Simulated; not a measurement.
A starting guess for ZrS2:

```yaml
crystal:
  lattice:
    - [6.52450, 0.00000, 0.00000]
    - [0.00000, 6.25610, 0.00000]
    - [0.00000, 0.00000, 6.29110]
  atoms:
    - { symbol: Zr, position: [0.03301, 0.26748, 0.24144] }
    - { symbol: Zr, position: [0.96699, 0.73252, 0.74144] }
    - { symbol: Zr, position: [0.46699, 0.26748, 0.74144] }
    - { symbol: Zr, position: [0.53301, 0.73252, 0.24144] }
    - { symbol: S, position: [0.36787, 0.07135, 0.37927] }
    - { symbol: S, position: [0.63213, 0.92865, 0.87927] }
    - { symbol: S, position: [0.13213, 0.07135, 0.87927] }
    - { symbol: S, position: [0.86787, 0.92865, 0.37927] }
    - { symbol: S, position: [0.73395, 0.46012, 0.49229] }
    - { symbol: S, position: [0.26605, 0.53988, 0.99229] }
    - { symbol: S, position: [0.76605, 0.46012, 0.99229] }
    - { symbol: S, position: [0.23395, 0.53988, 0.49229] }
```

Task: What pressure and largest force component does DFT-PBE with PAW potentials find here?

Result: -3.2 GPa and 0.47 eV/Å.

Task: Cell and atoms are relaxed under the start's symmetry. What changes?

Result: The volume shrinks by 5.2 % and the energy changes by -36 meV/atom; space group Pca2_1. Structure at the end of this first relaxation, on a coarse k-mesh:
```yaml
crystal:
  lattice:
    - [6.43670, 0.00000, 0.00000]
    - [0.00000, 6.11795, 0.00000]
    - [0.00000, 0.00000, 6.18206]
  atoms:
    - { symbol: Zr, position: [0.05998, 0.27989, 0.25034] }
    - { symbol: Zr, position: [0.94002, 0.72011, 0.75034] }
    - { symbol: Zr, position: [0.44002, 0.27989, 0.75034] }
    - { symbol: Zr, position: [0.55998, 0.72011, 0.25034] }
    - { symbol: S, position: [0.38111, 0.08397, 0.36449] }
    - { symbol: S, position: [0.61889, 0.91603, 0.86449] }
    - { symbol: S, position: [0.11889, 0.08397, 0.86449] }
    - { symbol: S, position: [0.88111, 0.91603, 0.36449] }
    - { symbol: S, position: [0.75084, 0.43414, 0.49817] }
    - { symbol: S, position: [0.24916, 0.56586, 0.99817] }
    - { symbol: S, position: [0.74916, 0.43414, 0.99817] }
    - { symbol: S, position: [0.25084, 0.56586, 0.49817] }
```

The start of the workflow was typed in or built on a structure type; neither database checked (COD, Materials Project) lists it. Its standing as an ambient phase is unchecked. The cell was relaxed with PBE under the symmetry of its start; whether a distortion lowers the energy is not shown. The run is not spin-polarised.

Potentials: the earlier of the program's two PAW sets.
